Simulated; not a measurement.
A run. Input:

Input:
```yaml
crystal:
  lattice:
    - [-2.7429995452, 2.7429995452, 8.6909920332]
    - [2.7429995452, -2.7429995452, 8.6909920332]
    - [2.7429995452, 2.7429995452, -8.6909920332]
  atoms:
    - { symbol: Cs, position: [0.3592503452, 0.3592503452, 0.0] }
    - { symbol: Cs, position: [0.6407496548, 0.6407496548, 0.0] }
    - { symbol: Ca, position: [0.0, 0.0, 0.0] }
    - { symbol: Br, position: [0.1615119763, 0.1615119763, 0.0] }
    - { symbol: Br, position: [0.8384880237, 0.8384880237, 0.0] }
    - { symbol: Br, position: [0.5, 0.0, 0.5] }
    - { symbol: Br, position: [0.0, 0.5, 0.5] }
kpoints:
  mp_grid: { grid: [7, 7, 7] }
basis: { xc_grid: 2 }
hamiltonian:
  xc: lda
  pseudopotentials: { kind: paw }
scf:
  occupations: { method: gaussian, width: 0.01 }
relax:
  f_tol: 0.002
  max_steps: 60
  cell: { stress_tol: 0.004 }
output: { eigenvalues: true }
```

Output (shortened):

```
basis.fft_grid_basis auto: the FFT boxes are laid along the combinations [[1, 0, 1], [0, 1, 1], [0, 0, 1]] of the cell's own vectors, 5.486, 5.486 and 9.517 Å …
Pseudopotential: Cs, paw, valence charge 9
Pseudopotential: Ca, paw, valence charge 10
Pseudopotential: Br, paw, valence charge 7
Functional definition: SPW92
Crystal: 7 atoms, lattice volume = 261.566 Å³
Basis set: ecut = 420 eV, 5125 PW (Γ), FFT grids on a1+a3, a2+a3, a3, exchange–correlation on 80×80×128 points (8 copies of the dense FFT grid, shifted against one another)
Bands: 35, of which v1, the nominal top of the filled ones, is band 28 counted from 1 (27 counted from 0)
Symmetry: 16 space group operations
Space group: I4/mmm (ITA 139), of the structure as read, at distance tolerance 6.4e-5 Å
k-points: 40 of 343
SCF iter   1: F=—  HF=-23571.430382 eV  |F-HF|=—  |Δ(HF+E_count)|=         —  Δρ=3.82e-3  dr2=2.52e-2  ethr=1.77e-3  ⟨swp⟩=14.2  Hψ=9408  notcnv=0
preconditioner: auto → Resta (q_TF=auto, 2.110 Å⁻¹)
SCF iter   2: F=—  HF=-23571.431727 eV  |F-HF|=—  |Δ(HF+E_count)|=   1.34e-3  Δρ=2.13e-3  dr2=9.91e-3  ethr=4.50e-5  ⟨swp⟩=3.1  Hψ=3214  notcnv=0  defer=95
SCF iter   3: F=—  HF=-23571.429954 eV  |F-HF|=—  |Δ(HF+E_count)|=   1.77e-3  Δρ=6.50e-4  dr2=9.92e-4  ethr=1.77e-5  ⟨swp⟩=2.4  Hψ=2011  notcnv=0  defer=97
SCF iter   4: F=—  HF=-23571.429845 eV  |F-HF|=—  |Δ(HF+E_count)|=   1.09e-4  Δρ=1.44e-4  dr2=1.50e-4  ethr=1.77e-6  ⟨swp⟩=2.4  Hψ=2471  notcnv=0  defer=97
SCF iter   5: F=—  HF=-23571.429818 eV  |F-HF|=—  |Δ(HF+E_count)|=   2.74e-5  Δρ=4.10e-5  dr2=1.53e-5  ethr=2.67e-7  ⟨swp⟩=2.0  Hψ=1797  notcnv=0  defer=97
SCF iter   6: F=—  HF=-23571.429846 eV  |F-HF|=—  |Δ(HF+E_count)|=   2.82e-5  Δρ=8.36e-6  dr2=4.17e-7  ethr=2.73e-8  ⟨swp⟩=2.1  Hψ=2217  notcnv=0  defer=97
SCF iter   7: F=-23571.429846 eV  HF=-23571.429846 eV  |F-HF|=9.03e-9  |Δ(HF+E_count)|=   5.54e-8  Δρ=2.43e-6  dr2=2.75e-8  ethr=1.79e-10  ⟨swp⟩=12.2  Hψ=7514  notcnv=0
SCF 1 converged in 7 iterations: F = -23571.429846 eV  dr2 = 2.75e-8
relax step   1: F+E_penalty+E_count = -23571.42984586 eV  Δ(F+E_penalty+E_count) = +0.000e0 eV  max|allowed force component| = 3.952e-3 eV/Å  Δτ_max = 0.0000 Å  P = -0.012 GPa  Ω = 261.566 Å³  (7 SCF iters, dr2 threshold 1.00e-7 eV, accepted)
Crystal: 7 atoms, lattice volume = 261.482 Å³
iter 1 solved again at ethr=1.94e-8 eV; its pass at ethr=3.10e-3 eV (dr2=1.09e-5 eV) is discarded
SCF iter   1: F=—  HF=-23571.429842 eV  |F-HF|=—  |Δ(HF+E_count)|=         —  Δρ=4.08e-5  dr2=1.30e-5  ethr=1.94e-8  ⟨swp⟩=2.4  Hψ=7655  notcnv=0
preconditioner: auto → Resta (q_TF=auto, 2.110 Å⁻¹)
SCF iter   2: F=—  HF=-23571.429838 eV  |F-HF|=—  |Δ(HF+E_count)|=   4.35e-6  Δρ=1.54e-5  dr2=1.80e-6  ethr=1.94e-8  ⟨swp⟩=2.2  Hψ=2066  notcnv=0
SCF iter   3: F=—  HF=-23571.429866 eV  |F-HF|=—  |Δ(HF+E_count)|=   2.81e-5  Δρ=3.35e-6  dr2=5.58e-8  ethr=3.22e-9  ⟨swp⟩=2.0  Hψ=2106  notcnv=0
SCF iter   4: F=—  HF=-23571.429866 eV  |F-HF|=—  |Δ(HF+E_count)|=   2.22e-8  Δρ=5.19e-7  dr2=1.89e-9  ethr=9.97e-11  ⟨swp⟩=2.2  Hψ=2359  notcnv=0
SCF iter   5: F=-23571.429866 eV  HF=-23571.429866 eV  |F-HF|=7.28e-12  |Δ(HF+E_count)|=  1.89e-10  Δρ=1.66e-7  dr2=8.41e-11  ethr=1.74e-12  ⟨swp⟩=5.0  Hψ=5498  notcnv=0
SCF 2 converged in 5 iterations: F = -23571.429866 eV  dr2 = 8.41e-11
relax step   2: F+E_penalty+E_count = -23571.42986582 eV  Δ(F+E_penalty+E_count) = -1.996e-5 eV  max|allowed force component| = 7.044e-4 eV/Å  Δτ_max = 0.0014 Å  P = -0.003 GPa  Ω = 261.482 Å³  energy of the carried Pulay correction = +7.413e-6 eV  (5 SCF …
Crystal: 7 atoms, lattice volume = 261.482 Å³
iter 1 solved again at ethr=6.00e-6 eV; its pass at ethr=3.10e-3 eV (dr2=3.36e-3 eV) is discarded
SCF iter   1: F=—  HF=-23571.429826 eV  |F-HF|=—  |Δ(HF+E_count)|=         —  Δρ=3.25e-6  dr2=1.86e-8  ethr=6.00e-6  ⟨swp⟩=4.1  Hψ=12822  notcnv=0
preconditioner: auto → Resta (q_TF=auto, 2.110 Å⁻¹)
SCF iter   2: F=—  HF=-23571.429859 eV  |F-HF|=—  |Δ(HF+E_count)|=   3.32e-5  Δρ=1.87e-6  dr2=7.13e-9  ethr=3.33e-11  ⟨swp⟩=5.1  Hψ=4941  notcnv=0
SCF iter   3: F=—  HF=-23571.429859 eV  |F-HF|=—  |Δ(HF+E_count)|=   1.91e-9  Δρ=1.19e-6  dr2=2.66e-9  ethr=1.27e-11  ⟨swp⟩=1.5  Hψ=1601  notcnv=0
SCF iter   4: F=—  HF=-23571.429859 eV  |F-HF|=—  |Δ(HF+E_count)|=  7.71e-10  Δρ=6.28e-7  dr2=6.60e-10  ethr=4.74e-12  ⟨swp⟩=2.4  Hψ=2257  notcnv=0
SCF iter   5: F=—  HF=-23571.429859 eV  |F-HF|=—  |Δ(HF+E_count)|=  2.18e-10  Δρ=1.77e-7  dr2=6.63e-11  ethr=1.18e-12  ⟨swp⟩=2.1  Hψ=2334  notcnv=0
SCF iter   6: F=—  HF=-23571.429859 eV  |F-HF|=—  |Δ(HF+E_count)|=  2.18e-11  Δρ=9.59e-8  dr2=1.75e-11  ethr=1.18e-13 (applied; sched 1.00e-12)  ⟨swp⟩=2.0  Hψ=1990  notcnv=0
SCF iter   7: F=—  HF=-23571.429859 eV  |F-HF|=—  |Δ(HF+E_count)|=    0.00e0  Δρ=4.04e-8  dr2=3.10e-12  ethr=3.13e-14 (applied; sched 1.00e-12)  ⟨swp⟩=2.1  Hψ=2222  notcnv=0
SCF iter   8: F=-23571.429859 eV  HF=-23571.429859 eV  |F-HF|=3.64e-12  |Δ(HF+E_count)|=    0.00e0  Δρ=1.51e-8  dr2=3.89e-13  ethr=1.00e-12  ⟨swp⟩=3.8  Hψ=6469  notcnv=0
SCF 3 converged in 8 iterations: F = -23571.429859 eV  dr2 = 3.89e-13
relax step   3: F+E_penalty+E_count = -23571.42985885 eV  Δ(F+E_penalty+E_count) = +6.961e-6 eV  max|allowed force component| = 7.053e-4 eV/Å  Δτ_max = 0.0000 Å  P = -0.003 GPa  Ω = 261.482 Å³  stress off target by 3.70e-3 GPa  SCF on the basis re-selected at …
basis re-selected at this cell: Δ(F+E_penalty+E_count) = +6.961e-6 eV, ΔP = +0.000 GPa vs the last step
the relaxation is at rest under the 16 symmetry operations that the run kept from its start: a minimum is not shown …
SCF converged after 8 iterations
Free energy (F): -23571.429859 eV
Harris-Foulkes:  -23571.429859 eV  (|F-HF|=3.64e-12)
Internal energy: -23571.429859 eV  (E = F + TS)
E sigma→0 (E₀):  -23571.429859 eV
Fermi energy:    4.341840 eV
--- Per-component energies (eV) ---
  E_band       = -348.086746
  E_kinetic    = 1104.582950
  E_local      = -2660.684370  (includes V_loc(G=0)·N_el)
  E_nonlocal   = 419.802002
  E_hartree    = 898.958520
  E_xc         = -1530.672717
  E_vxc        = -848.911532  (∫ρ·V_xc dr)
  E_paw        = -19264.756953  (= ΣΔE_a)
  E_vpaw       = -160.792813  (= ΣTr[D̂ρ^β])
  E_aug_tail   = -0.000009  (compensation charges beyond the density's cutoff)
  E_ewald      = -2540.309607
  E_core_change = 1.650323  (= ΣΔE_core)
  E_smearing   =  0.000000  (= −TS)
  E_closure    =  0.000000  (closes the sum)
  Σ components = -23571.429859   (vs F -23571.429859, Δ=0.00e0)
  [band-id]    e_kinetic+e_local+e_nonlocal+2·e_hartree+e_vxc+e_vpaw+e_augmentation_tail = -348.086731   (vs E_band -348.086746, Δ=1.50e-5)
--- Forces (eV/Å), atoms counted from 1 ---
  atom   1  Cs     0.00000000     0.00000000    -0.00055748
  atom   2  Cs     0.00000000     0.00000000     0.00055748
  atom   3  Ca     0.00000000     0.00000000     0.00000000
  atom   4  Br     0.00000000     0.00000000    -0.00070526
  atom   5  Br     0.00000000     0.00000000     0.00070526
  atom   6  Br     0.00000000     0.00000000     0.00000000
  atom   7  Br     0.00000000     0.00000000     0.00000000
  max |Σ_I F_I| component: 4.34e-19 eV/Å
--- Stress (GPa, compression-positive) ---
       -0.003261       0.000000       0.000000
        0.000000      -0.003261       0.000000
        0.000000       0.000000      -0.003702
  P = ⅓ Tr σ = -0.0034 GPa (-0.034 kbar)
--- Band table (eV; the first three rows and the last of 40) ---
  k-point 0: bands = ["-35.8816", "-17.2537", "-17.2537", "-17.2173", "-17.2102", "-17.1677", "-11.1710", "-10.8530", "-10.2351", "-10.1620", "-4.0819", "-4.0120", "-4.0120", "-4.0059", "-4.0059", "-3.9823", "0.2774", "0.2774", "0.4959", "1.0499", "1.2096", …
  k-point 1: bands = ["-35.8815", "-17.2664", "-17.2617", "-17.2103", "-17.2069", "-17.1704", "-11.1099", "-10.8473", "-10.2366", "-10.1655", "-4.1158", "-4.0344", "-4.0065", "-3.9998", "-3.9809", "-3.9717", "0.0452", "0.3755", "0.4775", "1.0838", "1.1251", …
  k-point 2: bands = ["-35.8814", "-17.2846", "-17.2796", "-17.2047", "-17.2009", "-17.1750", "-10.9659", "-10.8342", "-10.2383", "-10.1686", "-4.1744", "-4.0978", "-4.0136", "-3.9970", "-3.9813", "-3.9756", "-0.3915", "0.5110", "0.5190", "0.5479", "0.9183", …
  k-point 39: bands = ["-35.8815", "-17.2645", "-17.2536", "-17.2177", "-17.2063", "-17.1669", "-11.1468", "-10.8497", "-10.2113", "-10.1806", "-4.0826", "-4.0655", "-4.0508", "-3.9971", "-3.9687", "-3.9547", "0.2171", "0.3248", "0.6849", "1.0840", "1.1219", …
--- Relaxed structure (2 steps of the walk, 2 accepted, 1 SCFs on fresh bases) ---
  F+E_penalty+E_count = -23571.42985885 eV   max|allowed force component| = 7.053e-4 eV/Å   (the final SCF, on the basis selected at the relaxed cell)
  cell:  # Å, volume = 261.4819 Å³
    - [-2.7426585327528743, 2.7426585327528743, 8.690367220019278]
    - [2.7426585327528743, -2.7426585327528743, 8.690367220019278]
    - [2.7426585327528743, 2.7426585327528743, -8.690367220019278]
  atoms:
    - { symbol: Cs, position: [0.35916982118548496, 0.35916982118548496, 0.0] }
    - { symbol: Cs, position: [0.6408301788145151, 0.6408301788145151, 0.0] }
    - { symbol: Ca, position: [0.0, 0.0, 0.0] }
    - { symbol: Br, position: [0.1614781427990898, 0.1614781427990898, 0.0] }
    - { symbol: Br, position: [0.8385218572009102, 0.8385218572009102, 0.0] }
    - { symbol: Br, position: [0.5, 0.0, 0.5] }
    - { symbol: Br, position: [0.0, 0.5, 0.5] }
```

Cost: very roughly 100 core-seconds on shared cores.

The workflow started from a Materials Project entry (that database holds measured and hypothetical structures alike); the Crystallography Open Database copy checked does not list it. Whether it is the stable phase at ambient conditions was not checked. Symmetry was held in the LDA relaxation; its stability against distortions is not shown here. Scalar-relativistic: spin–orbit coupling is off unless named, which matters more the heavier the elements.

Potentials: the later of the program's two PAW sets.

The program is a plane-wave DFT code.
